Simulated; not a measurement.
W2NS2:
```
CELL_PARAMETERS angstrom
      3.00482     0.00000     0.00000
     -1.50241     2.60225     0.00000
      0.00000     0.00000    38.00000
ATOMIC_POSITIONS crystal
  S  0.33333 0.66667 0.41981
  W  0.66667 0.33333 0.46207
  N  0.00000 0.00000 0.50411
  W  0.33333 0.66667 0.53755
  S  0.00000 0.00000 0.58019
```
The layer is periodic in x and y and isolated along z.

Relaxed with r²SCAN+D4. Special points in fractions of this cell's reciprocal vectors: Γ (0.000, 0.000, 0.000); M (0.500, 0.000, 0.000); K (0.333, 0.333, 0.000).

Problem. List the band energies nearest the Fermi level at these points for r²SCAN+D4 (plane waves, PAW).

Solution. In eV from the Fermi level; about four levels below and three above (degenerate sets whole), none deeper than 8.9 eV; points with the same levels are listed once.

```tsv
k	below	above
Γ	-2.18 -0.74 -0.22 -0.22	1.29 1.29 2.22 2.22
M	-3.64 -3.02 -2.70 -2.06	1.97 2.18 2.41
K	-4.84 -4.40 -1.75 -0.21	0.22 1.01 1.78
```

Space group P3m1 (M2XT2 MXene (mixed sites)-type). The layer was typed in or built on a layer type; whether it exists free-standing was not checked. Symmetry was held in the r²SCAN+D4 relaxation; its stability against distortions is not shown here. The workflow began spin-polarised and lost its moments. Spin–orbit coupling is left out wherever it is not named.

Potentials: the later of the program's two PAW sets.
